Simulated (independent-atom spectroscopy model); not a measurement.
**La₂Fe₂S₂O₃: microprobe k-ratios**

Material: La₂Fe₂S₂O₃, density 5.592 g/cm³ (from a DFT-relaxed cell). Simulated microprobe data: single-scattering Monte Carlo (8000 tracks, Dirac elastic cross sections, Joy-Luo stopping), k-ratios against notional pure-element standards, absorption on the way out, no fluorescence or Coster-Kronig feeding. H to Be give no line. Absorption of lines under 1 keV comes from tables that are poor there, so their k-ratios are uncertain by tens of per cent; lines near an edge of the matrix are ill-defined too.

Input settings:

```yaml
task: "epma"
elements: ["La", "Fe", "S", "O"]
counts: [2, 2, 2, 3]
density: 5.592   # g/cm^3
beam_energy: 20.0   # keV
take_off_angle: 40   # deg
```

Beam 20 keV at normal incidence, take-off angle 40°.

```
 line  mass share (%)  k-ratio  k / mass fraction  escaping fraction  mean depth (nm)
La Lα            55.4    0.496               0.90               0.90              440
Fe Kα            22.3    0.209               0.94               0.87              420
 S Kα            12.8   0.0998               0.78               0.61              500
 O Kα             9.6   0.0488               0.51               0.21              550
```

Run: 0.91 s of CPU time on 1 thread of Intel(R) Xeon(R) Processor @ 2.60GHz (shared host), peak memory 0.87 GiB. The time includes the standards where they had not yet been cached.
